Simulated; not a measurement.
NiAu:
```cif
data_Au2Ni2
_chemical_formula_sum 'Au2 Ni2'
_space_group_name_H-M_alt 'P4/nmm :1'
_space_group_IT_number 129
_space_group_name_Hall 'P 4ab 2ab -1ab'
_cell_length_a 2.83914
_cell_length_b 2.83914
_cell_length_c 6.80972
_cell_angle_alpha 90.000
_cell_angle_beta 90.000
_cell_angle_gamma 90.000
loop_
_space_group_symop_operation_xyz
  'x, y, z'
  '-y+1/2, x+1/2, z'
  '-x, -y, z'
  'y+1/2, -x+1/2, z'
  'x+1/2, -y+1/2, -z'
  '-y, -x, -z'
  '-x+1/2, y+1/2, -z'
  'y, x, -z'
  '-x+1/2, -y+1/2, -z'
  'y, -x, -z'
  'x+1/2, y+1/2, -z'
  '-y, x, -z'
  '-x, y, z'
  'y+1/2, x+1/2, z'
  'x, -y, z'
  '-y+1/2, -x+1/2, z'
loop_
_atom_site_label
_atom_site_type_symbol
_atom_site_symmetry_multiplicity
_atom_site_Wyckoff_symbol
_atom_site_fract_x
_atom_site_fract_y
_atom_site_fract_z
_atom_site_occupancy
Au1 Au 2 c 0.00000 0.50000 0.34492 1
Ni1 Ni 2 c 0.50000 0.00000 0.09302 1
```
The run is spin-polarised, in the one order tried: ferromagnetic.

Relaxed at zero pressure with the unnamed program at the PBEsol level (PAW).

Problem. The volume is lowered by 6 % and shape and atoms relax at that volume. What pressure results, and how do the axes share the change?

Solution. 13.8 GPa; a -2.3 %, b -2.3 %, c -1.6 %; the energy rises by 33 meV/atom.

Problem. Give the new structure.

Solution. 
Space group P4/nmm, origin choice 1 (No. 129); a = 2.775 Å, b = 2.775 Å, c = 6.701 Å, α = 90.00°, β = 90.00°, γ = 90.00°

| atom | site | symmetry | x | y | z |
|---|---|---|---|---|---|
| Au | 2c | 4mm | 0.0000 | 0.5000 | 0.3459 |
| Ni | 2c | 4mm | 0.5000 | 0.0000 | 0.0938 |

The phase is kept; no other phase was compared at this pressure.

The start of the workflow was typed in or built on a structure type; neither database checked (COD, Materials Project) lists it. Whether it is the stable phase at ambient conditions was not checked. The cell keeps a stress of up to 0.3 GPa. The cell was relaxed with PBEsol under the symmetry of its start; its stability against distortions is not shown here. Magnetic state: ferromagnetic, the only order run, not a proven ground state. Axis ratios of metals converge slowly with the k-mesh, so a and c are less sure than the volume. Scalar-relativistic: spin–orbit coupling is off unless named, which matters more the heavier the elements.

Potentials: the earlier of the program's two PAW sets. The files were generated under PBE; for other functionals the program regenerates the frozen cores, and for LDA and PBEsol the local potential too.
